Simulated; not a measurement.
Input file for the program:

Input:
```yaml
crystal:
  lattice:
    - [1.5357322028, 0.8866554007, 7.4151955635]
    - [-1.5357322028, 0.8866554007, 7.4151955635]
    - [0.0, -1.7733108014, 7.4151955635]
  atoms:
    - { symbol: Li, position: [0.7777751586, 0.7777751586, 0.7777751586] }
    - { symbol: Li, position: [0.2222248414, 0.2222248414, 0.2222248414] }
    - { symbol: Li, position: [0.0, 0.0, 0.0] }
kpoints:
  mp_grid: { grid: [15, 15, 15] }
basis: { xc_grid: 2 }
hamiltonian:
  xc: pbesol
  pseudopotentials: { paw: { folder: ./paw }, kind: paw }
scf:
  occupations: { method: gaussian, width: 0.1 }
relax:
  f_tol: 0.002
  max_steps: 60
  cell: { stress_tol: 0.008 }
output: { eigenvalues: true }
```

Output (shortened):

```
basis.fft_grid_basis auto: the FFT boxes are laid along the combinations [[1, 0, -1], [0, 1, -1], [0, 0, 1]] of the cell's own vectors, 3.071, 3.071 and 7.624 …
Pseudopotential: Li, paw, valence charge 3
Functional definition: PBEsol
Crystal: 3 atoms, lattice volume = 60.582 Å³
Basis set: ecut = 420 eV, 1177 PW (Γ), FFT grids on a1−a3, a2−a3, a3, exchange–correlation on 48×48×108 points (8 copies of the dense FFT grid, shifted against one another)
Bands: 9, of which v1, the nominal top of the filled ones, is band 5 counted from 1 (4 counted from 0)
Symmetry: 12 space group operations
Space group: R-3m (ITA 166), of the structure as read, at distance tolerance 3.9e-5 Å
k-points: 344 of 3375
SCF 1 converged in 6 iterations: F = -608.998813 eV  dr2 = 2.72e-8
relax step   1: F+E_penalty+E_count = -608.99881302 eV  Δ(F+E_penalty+E_count) = +0.000e0 eV  max|allowed force component| = 9.828e-4 eV/Å  Δτ_max = 0.0000 Å  P = +0.019 GPa  Ω = 60.582 Å³  (6 SCF iters, dr2 threshold 1.00e-7 eV, accepted)
Crystal: 3 atoms, lattice volume = 60.628 Å³
SCF 2 converged in 4 iterations: F = -608.999051 eV  dr2 = 1.25e-8
relax step   2: F+E_penalty+E_count = -608.99905139 eV  Δ(F+E_penalty+E_count) = -2.384e-4 eV  max|allowed force component| = 3.601e-4 eV/Å  Δτ_max = 0.0007 Å  P = +0.008 GPa  Ω = 60.628 Å³  energy of the carried Pulay correction = -4.489e-7 eV  (4 SCF iters, …
Crystal: 3 atoms, lattice volume = 60.690 Å³
Basis set: ecut = 420 eV, 1159 PW (Γ), FFT grids on a1−a3, a2−a3, a3, exchange–correlation on 48×48×108 points (8 copies of the dense FFT grid, shifted against one another)
SCF 3 converged in 5 iterations: F = -608.998935 eV  dr2 = 1.80e-8
relax step   3: F+E_penalty+E_count = -608.99893462 eV  Δ(F+E_penalty+E_count) = +1.168e-4 eV  max|allowed force component| = 2.800e-2 eV/Å  Δτ_max = 0.0136 Å  P = -0.006 GPa  Ω = 60.690 Å³  energy of the carried Pulay correction = -1.045e-6 eV  (5 SCF iters, …
Crystal: 3 atoms, lattice volume = 60.659 Å³
Basis set: ecut = 420 eV, 1165 PW (Γ), FFT grids on a1−a3, a2−a3, a3, exchange–correlation on 48×48×108 points (8 copies of the dense FFT grid, shifted against one another)
SCF 4 converged in 7 iterations: F = -608.999314 eV  dr2 = 5.00e-14
relax step   4: F+E_penalty+E_count = -608.99931448 eV  Δ(F+E_penalty+E_count) = -2.631e-4 eV  max|allowed force component| = 2.766e-4 eV/Å  Δτ_max = 0.0001 Å  P = +0.000 GPa  Ω = 60.659 Å³  energy of the carried Pulay correction = -7.524e-7 eV  (7 SCF iters, accepted)
Crystal: 3 atoms, lattice volume = 60.659 Å³
SCF 5 converged in 4 iterations: F = -608.999348 eV  dr2 = 6.38e-11
relax step   5: F+E_penalty+E_count = -608.99934814 eV  Δ(F+E_penalty+E_count) = -3.366e-5 eV  max|allowed force component| = 1.159e-5 eV/Å  Δτ_max = 0.0001 Å  P = +0.000 GPa  Ω = 60.659 Å³  energy of the carried Pulay correction = -7.442e-7 eV  (4 SCF iters, …
Crystal: 3 atoms, lattice volume = 60.659 Å³
SCF 6 converged in 5 iterations: F = -608.999349 eV  dr2 = 7.10e-13
relax step   6: F+E_penalty+E_count = -608.99934887 eV  Δ(F+E_penalty+E_count) = -7.342e-7 eV  max|allowed force component| = 6.453e-5 eV/Å  Δτ_max = 0.0000 Å  P = +0.000 GPa  Ω = 60.659 Å³  energy of the carried Pulay correction = -7.409e-7 eV  (5 SCF iters, accepted)
Crystal: 3 atoms, lattice volume = 60.659 Å³
SCF 7 converged in 6 iterations: F = -608.999349 eV  dr2 = 1.59e-14
relax step   7: F+E_penalty+E_count = -608.99934880 eV  Δ(F+E_penalty+E_count) = +7.404e-8 eV  max|allowed force component| = 6.520e-5 eV/Å  Δτ_max = 0.0000 Å  P = +0.000 GPa  Ω = 60.659 Å³  stress off target by 4.45e-4 GPa  SCF on the basis re-selected at …
SCF converged after 6 iterations
Free energy (F): -608.999349 eV
Harris-Foulkes:  -608.999349 eV  (|F-HF|=1.14e-13)
Internal energy: -608.990506 eV  (E = F + TS)
E sigma→0 (E₀):  -608.994928 eV
Entropy (-TS):   -0.008843 eV (-2.948 meV/atom)
Fermi energy:    1.011347 eV
--- Per-component energies (eV) ---
  E_band       = -270.539594
  E_kinetic    = 46.882475
  E_local      = -419.373797  (includes V_loc(G=0)·N_el)
  E_nonlocal   = -59.123551
  E_hartree    = 120.698528
  E_xc         = -24.352819
  E_vxc        = -31.572531  (∫ρ·V_xc dr)
  E_paw        = -67.632628  (= ΣΔE_a)
  E_vpaw       = -48.750012  (= ΣTr[D̂ρ^β])
  E_aug_tail   = 0.000766  (compensation charges beyond the density's cutoff)
  E_ewald      = -206.089479
  E_smearing   = -0.008843  (= −TS)
  E_closure    = 0.000000  (closes the sum)
  Σ components = -608.999349   (vs F -608.999349, Δ=0.00e0)
--- Forces (eV/Å), atoms counted from 1 ---
  atom   1  Li     0.00000000     0.00000000     0.00006520
  atom   2  Li     0.00000000     0.00000000    -0.00006520
  atom   3  Li     0.00000000     0.00000000     0.00000000
  max |Σ_I F_I| component: 0.0 eV/Å
--- Stress (GPa, compression-positive) ---
        0.000231       0.000000       0.000000
        0.000000       0.000231       0.000000
        0.000000       0.000000      -0.000445
  P = ⅓ Tr σ = 0.0000 GPa (0.000 kbar)
--- Band table (eV; the first three rows and the last of 344) ---
  k-point 0: bands = ["-44.9225", "-44.9086", "-44.9077", "-2.5553", "-0.5982", "-0.5978", "6.6901", "6.6949", "13.9165"]
  k-point 1: bands = ["-44.9217", "-44.9083", "-44.9071", "-2.4835", "-0.6053", "-0.4372", "6.5463", "6.9239", "12.9942"]
  k-point 2: bands = ["-44.9196", "-44.9072", "-44.9056", "-2.2679", "-0.4624", "-0.1218", "6.4685", "7.2377", "11.3617"]
  k-point 343: bands = ["-44.9175", "-44.9166", "-44.9030", "-2.0097", "-1.9655", "1.0791", "3.9558", "11.4191", "11.6340"]
--- Relaxed structure (6 steps of the walk, 5 accepted, 1 SCFs on fresh bases) ---
  F+E_penalty+E_count = -608.99934880 eV   max|allowed force component| = 6.520e-5 eV/Å   (the final SCF, on the basis selected at the relaxed cell)
  cell:  # Å, volume = 60.6590 Å³
    - [1.5280201309536734, 0.8822028339332706, 7.499739779606876]
    - [-1.5280201309536734, 0.8822028339332706, 7.499739779606876]
    - [0.0, -1.7644056678665412, 7.499739779606876]
  atoms:
    - { symbol: Li, position: [0.7777538189704813, 0.7777538189704813, 0.7777538189704813] }
    - { symbol: Li, position: [0.22224618102951887, 0.22224618102951887, 0.22224618102951887] }
    - { symbol: Li, position: [0.0, 0.0, 0.0] }
```

Cost: roughly 2.2 core-minutes on shared cores.

The first step of the workflow began from a Materials Project structure, measured or hypothetical; the Crystallography Open Database files this formula in space group No. 166, but the cells were not matched. It is not the phase usual at ambient conditions (space group No. 229). The cell was relaxed with PBEsol under the symmetry of its start; whether a distortion lowers the energy is not shown.

Potentials: the earlier of the program's two PAW sets. The files were generated under PBE; for other functionals the program regenerates the frozen cores, and for LDA and PBEsol the local potential too.

The program is a plane-wave DFT code.
